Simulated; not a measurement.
Put TbNbO4 in P-3m1 (No. 164): Tb on 1b; Nb on 1a; O on 2d and 2d. The cell of TbNbO4 is invented: species swapped into a database cell of TaTiTe4, with Tb on the Ti sites, Nb on the Ta sites and O on the Te sites.

Theory: DFT PBE, scalar-relativistic, plane waves, PAW, and for the lanthanide a 4f-in-core norm-conserving potential. Cutoff 690 eV, Γ-centred mesh, Gaussian smearing, no spin polarisation.

The zero of energy is the elements' standard structures at the same level (O₂ as a molecule); no fitted shifts are applied.

Question: Give the relaxed lattice parameters and positions.

Answer:

Space group P-3m1 (No. 164). a = 3.391 Å, b = 3.391 Å, c = 7.650 Å, α = 90.00°, β = 90.00°, γ = 120.00°
```csv
atom,site,symmetry,x,y,z
Tb,1b,-3m.,0.0000,0.0000,0.5000
Nb,1a,-3m.,0.0000,0.0000,0.0000
O,2d,3m.,0.6667,0.3333,0.9110
O,2d,3m.,0.6667,0.3333,0.3487
```

Tb is surrounded by 6 O at 2.27 Å, 6 Tb at 3.39 Å, 6 O at 3.70 Å and 2 Nb at 3.83 Å; around Nb lie 6 O at 2.07 Å, 6 O at 3.31 Å, 6 Nb at 3.39 Å and 2 Tb at 3.83 Å; O on its first site is surrounded by 3 Nb at 2.07 Å and 3 O at 2.38 Å; around O on its second site lie 3 Tb at 2.27 Å. Another local minimum with the same sites may exist.

Question: And its energy and gap?

Answer: The formation energy is −2.316 eV/atom. The gap on the 12×12×6 mesh of the 6-atom cell is 0.14 eV.

The last run used Gaussian smearing of 0.01 eV. Kohn–Sham gaps at this level usually fall short of measured ones. Small gaps are read on the mesh alone, and bands can cross between its points. A structure relaxed within its symmetry needn't be a true minimum. Another cell of TbNbO4 relaxed alike, in Cmmm, lies 0.68 eV/atom lower, so this cell isn't the stable form at this level.

The lanthanide is trivalent by construction, without f bands, f moments or other valences. The reference runs of the other elements, and any phases without the lanthanide, used 420 eV, which shifts energies against them by under 10 meV/atom. The lanthanide's reference is the lowest of its hcp, dhcp and fcc cells.

Wall-clock times with 6 atoms in the input, where recorded: PBE single point, 34 s; PBE cell relaxation (3 runs), 3 to 6.7 min each. They ran on one thread of Intel Xeon at 2.5 GHz (Skylake/Cascade Lake). Launch command: `dft run input.yaml --threads 1 --pin off --max-ram 2560MiB --backend cpu --events-out ev --progress --plain --runs-dir out`. The times give a sense of scale, and aren't a controlled comparison. The hosts were shared, and the program was a development build.
